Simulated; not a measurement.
### Question
ScCuS$_{2}$ in space group P3m1 (No. 156; S on 1b, S on 1c, Cu on 1b, Sc on 1a) is relaxed with DFT-PBE with PAW potentials. What lattice parameters of the conventional cell result?

### Answer
a = 3.754 Å, c = 6.017 Å.

### Question
Give the free coordinates with the occupied sites.

### Answer
In one choice of origin and axes:

```
atom  site  symmetry       x       y       z
----  ----  --------  ------  ------  ------
S       1b       3m.  0.3333  0.6667  0.7790
S       1c       3m.  0.6667  0.3333  0.2611
Cu      1b       3m.  0.3333  0.6667  0.4002
Sc      1a       3m.  0.0000  0.0000  0.0026
```

### Question
Is it a metal or does it have a gap at this level?

### Answer
A gap of 0.88 eV, indirect.

The workflow started from an entry of the Crystallography Open Database (COD). Whether it is the stable phase at ambient conditions was not checked. Symmetry was held in the PBE relaxation; its stability against distortions is not shown here. No spin polarisation was allowed.

Potentials: the later of the program's two PAW sets.
